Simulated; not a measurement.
BeCdS2:
Space group P3m1 (No. 156); a = b = 3.7181 Å, c = 6.3558 Å, α = β = 90.00°, γ = 120.00°

| atom | site | symmetry | x | y | z |
|---|---|---|---|---|---|
| Cd | 1b | 3m. | 0.3333 | 0.6667 | 0.0208 |
| S | 1b | 3m. | 0.3333 | 0.6667 | 0.4098 |
| Be | 1c | 3m. | 0.6667 | 0.3333 | 0.5077 |
| S | 1c | 3m. | 0.6667 | 0.3333 | 0.8317 |

Relaxed with PBEsol. PBEsol (plane waves, PAW) gives a gap of 1.83 eV.

Question: What gap does HSE06 give on the same cell (PAW)?

Answer: 2.99 eV, 1.16 eV more. The hybrid was solved on a coarser mesh and at special points; the gap given is the minimum over both.

Cost on shared cores: the PBEsol run (SCF on a 9×9×5 mesh, then bands and DOS) very roughly 50 core-seconds, the HSE06 run (SCF on 6×6×3, then a few points) roughly 50 core-seconds; the tasks are unlike.

The start of the workflow was typed in or built on a structure type; neither database checked (COD, Materials Project) lists it. Its standing as an ambient phase is unchecked. The cell was relaxed with PBEsol under the symmetry of its start; its stability against distortions is not shown here. The volume moved by 22 % from the start of the relaxation. Scalar-relativistic: spin–orbit coupling is off unless named, which matters more the heavier the elements.

Potentials: the earlier of the program's two PAW sets. The files were generated under PBE; for other functionals the program regenerates the frozen cores, and for LDA and PBEsol the local potential too.
